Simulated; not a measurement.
BaAl2 (cubic Laves, MgCu2 type)

```cif
data_Al16Ba8
_chemical_formula_sum 'Ba8 Al16'
_space_group_name_H-M_alt 'Fd-3m :1'
_space_group_IT_number 227
_space_group_name_Hall 'F 4d 2 3 -1d'
_cell_length_a 8.50811
_cell_length_b 8.50811
_cell_length_c 8.50811
_cell_angle_alpha 90.000
_cell_angle_beta 90.000
_cell_angle_gamma 90.000
loop_
_atom_site_label
_atom_site_type_symbol
_atom_site_symmetry_multiplicity
_atom_site_Wyckoff_symbol
_atom_site_fract_x
_atom_site_fract_y
_atom_site_fract_z
_atom_site_occupancy
Ba1 Ba 8 b 0.50000 0.50000 0.50000 1
Al1 Al 16 c 0.12500 0.12500 0.12500 1
```
(The calculation used a cell of 6 atoms; values per cell refer to that cell.)

Grid over V/V₀ and (c/a)/(c/a)₀, subscript 0 meaning the relaxed cell; the conventional c axis lies along z; no internal relaxation.

Method: r2SCAN (plane waves to 500 eV, PAW, scalar-relativistic). k mesh 10×10×10 (Γ-centred), Fermi-Dirac smearing 0.05 eV. Compression counts positive. With partly filled bands, the response to shear is sensitive to the k mesh, so small differences along c/a are uncertain. BaAl2 was relaxed with its symmetry unable to fall. This structure of BaAl2 comes from the Materials Project and wasn't matched to a measured cell, so whether it has been observed is unchecked.

```
σzz (GPa)             V/V₀ = 0.920  V/V₀ = 0.947  V/V₀ = 0.973  V/V₀ = 1.000  V/V₀ = 1.027  V/V₀ = 1.053  V/V₀ = 1.080
--------------------  ------------  ------------  ------------  ------------  ------------  ------------  ------------
(c/a)/(c/a)₀ = 0.880             …          10.2           8.3           6.7           5.2           3.9             …
(c/a)/(c/a)₀ = 0.920           9.3           7.4           5.6           4.1             …           1.5           0.5
(c/a)/(c/a)₀ = 0.960           6.7           4.9           3.3           1.9           0.7          -0.4          -1.3
(c/a)/(c/a)₀ = 1.000           4.4             …           1.3           0.0          -1.1          -2.1             …
(c/a)/(c/a)₀ = 1.040           2.2           0.7          -0.6          -1.8             …          -3.6          -4.3
(c/a)/(c/a)₀ = 1.080           0.3          -1.1          -2.2          -3.2          -4.1          -4.9          -5.5
(c/a)/(c/a)₀ = 1.120          -1.3          -2.5          -3.6          -4.5          -5.2          -5.9          -6.4
```

What belongs in the gaps?


- (c/a)/(c/a)₀ = 0.880, V/V₀ = 0.920: 12.3
- (c/a)/(c/a)₀ = 0.880, V/V₀ = 1.080: 2.7
- (c/a)/(c/a)₀ = 0.920, V/V₀ = 1.027: 2.7
- (c/a)/(c/a)₀ = 1.000, V/V₀ = 0.947: 2.7
- (c/a)/(c/a)₀ = 1.000, V/V₀ = 1.080: -2.9
- (c/a)/(c/a)₀ = 1.040, V/V₀ = 1.027: -2.7

(Under strain, the slope of the energy per volume gives the stress and its curvature an elastic modulus.)
